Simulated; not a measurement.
SrZr$_{2}$O$_{5}$:
```xyz
8
Lattice="4.1024 0.0000 0.0000 0.0000 4.1024 0.0000 0.0000 0.0000 34.0000" Properties=species:S:1:pos:R:3 pbc="T T F"
Zr     0.0000     0.0000    15.0182
O      2.0512     0.0000    15.0372
O      0.0000     2.0512    15.0372
Sr     2.0512     2.0512    17.0000
O      0.0000     0.0000    17.0000
Zr     0.0000     0.0000    18.9818
O      2.0512     0.0000    18.9628
O      0.0000     2.0512    18.9628
```
The layer is periodic in x and y and isolated along z.

Relaxed with r²SCAN+D4. r²SCAN+D4 (plane waves, PAW) gives a gap of 3.18 eV.

**Question.** What gap does HSE06 give on the same cell (PAW)?

**Answer.** 3.85 eV, 0.66 eV more. The hybrid was solved on a coarser mesh and at special points; its gap is the smallest among all of these.

| k | v1 r²SCAN+D4 | c1 r²SCAN+D4 | v1 HSE06 | c1 HSE06 |
|---|---|---|---|---|
| Γ | -0.60 | 3.18 | -0.66 | 3.85 |
| M | 0.00 | 4.84 | … | … |
| X | -0.91 | 3.51 | … | … |

**Question.** Top valence (v1) and lowest conduction level (c1) in eV from each method's valence maximum (which need not be a listed point): supply the withheld HSE06 values.

**Answer.** 
- M, v1 HSE06: 0.00
- M, c1 HSE06: 5.66
- X, v1 HSE06: -1.03
- X, c1 HSE06: 4.54

Cost on shared cores: the r²SCAN+D4 run (SCF on a 8×8×1 mesh, then bands and DOS) very roughly 7 core-minutes, the HSE06 run (SCF on 6×6×1, then a few points) about 40 core-minutes (a rough figure); the tasks are unlike.

Space group P4/mmm (perovskite (001) sheet AB2X5). The layer was typed in or built on a layer type; whether it exists free-standing was not checked. The r²SCAN+D4 relaxation kept the symmetry of its start; its stability against distortions is not shown here. The run is not spin-polarised. Spin–orbit coupling is left out wherever it is not named.

Potentials: the later of the program's two PAW sets.
